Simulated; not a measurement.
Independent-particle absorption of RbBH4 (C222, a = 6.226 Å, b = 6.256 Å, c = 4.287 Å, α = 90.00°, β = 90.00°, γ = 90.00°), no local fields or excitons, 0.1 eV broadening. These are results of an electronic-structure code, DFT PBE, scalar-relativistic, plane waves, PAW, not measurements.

Cutoff 420 eV; k points 6×6×6 on the computed 6-atom cell (Γ-centred); Gaussian smearing, width 0.02 eV; no spin polarisation. The spectrum is summed on a 9×9×9 mesh.

```
CELL_PARAMETERS angstrom
3.11298 -3.12815 0.00000
3.11298 3.12815 0.00000
0.00000 0.00000 4.28728
ATOMIC_POSITIONS crystal
Rb 0.00000 0.00000 0.00000
B 0.50000 0.50000 0.50000
H 0.72766 0.50041 0.66480
H 0.27234 0.49959 0.66480
H 0.49959 0.27234 0.33520
H 0.50041 0.72766 0.33520
```

(photon energy (eV), ε2,zz): (0.0, 0.00), (0.4, 0.00), (0.8, 0.00), (1.2, 0.00), (1.6, 0.00), (2.0, 0.00), (2.4, 0.00), (2.8, 0.00), (3.2, 0.00), (3.6, 0.00), (4.0, 0.00), (4.4, 0.00), (4.8, 0.00), (5.2, 0.00), (5.6, 0.00), (6.0, 0.09), (6.4, 0.59), (6.8, 2.28), (7.2, 2.76), (7.6, 3.58), (8.0, 4.48), (8.4, 2.94), (8.8, 3.26), (9.2, 2.90), (9.6, 2.99), (10.0, 1.24), (10.4, 1.00), (10.8, 0.68), (11.2, 0.84), (11.6, 1.00), (12.0, 1.08), (12.4, 1.15), (12.8, 1.05), (13.2, 1.10), (13.6, 0.70), (14.0, 0.63)

The strongest peak lies near 7.8 eV. ε∞ (xx, yy, zz) = 2.5, 2.5, 2.5.

Cost: 1 run of about 1.4 core-minutes, on Arm Neoverse V2 (shared hosts).